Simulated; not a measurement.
Here is the system:

VN:
```
VN
1.0
    0.00000     2.05202     2.05202
    2.05202     0.00000     2.05202
    2.05202     2.05202     0.00000
V N
1 1
Direct
  0.50000   0.50000   0.50000
  0.00000   0.00000   0.00000
```
The run is spin-polarised, in the one order tried: ferromagnetic.

This is the r²SCAN-relaxed structure.

**Question.** All from DFT-r²SCAN with PAW potentials, unless another level is named. Give the net moment.

**Answer.** 0.17 μB per atom.

**Question.** What about the Bader charges?

**Answer.** V +1.69, N -1.69 e.

Space group Fm-3m (rock salt). The cell was relaxed with r²SCAN under the symmetry of its start. The final state is ferromagnetic, the only order run, not a proven ground state. The cell computed holds one magnetic atom, so no antiferromagnetic order was within reach. Other orbital occupations within this spin state were not tried. No Hubbard U is applied.

Potentials: the earlier of the program's two PAW sets.
